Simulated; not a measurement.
CuCl (zinc blende, space group No. 216) at seven volumes, DFT-LDA with PAW potentials, scaled uniformly. One row is withheld.

| V (Å³/atom) | P (GPa) | gap on the k-mesh (eV) |
|---|---|---|
| 16.066 | 8.89 | 0.87 |
| 16.596 | ? | ? |
| 17.125 | 2.44 | 0.70 |
| 17.655 | 0.00 | 0.63 |
| 18.184 | -2.04 | 0.56 |
| 18.714 | -3.74 | 0.50 |
| 19.244 | -5.15 | 0.45 |

Task: Fit the shown pressures and predict the withheld one.

Result: P = (3/2)B₀(x^(7/2) − x^(5/2))[1 + (3/4)(B′ − 4)(x − 1)] with x = (V₀/V)^(2/3). Least squares on the six rows gives V₀ = 17.654 Å³/atom, B₀ = 74.3 GPa, B′ = 5.06. At V = 16.596, x = 1.0421 and P = 5.37 GPa. The run itself gave 5.38 GPa.

Task: Do the same for the gap.

Result: A parabola in y = ln(V/V₀) gives E_g = 0.63 + (-2.3)y + (3)y² eV; at y = -0.0618 that is 0.78 eV. The run gave 0.78 eV.

Space group F-43m (zinc blende). The LDA relaxation kept the symmetry of its start; phonons on a q-mesh show no instability. The run is not spin-polarised.

Potentials: the later of the program's two PAW sets.
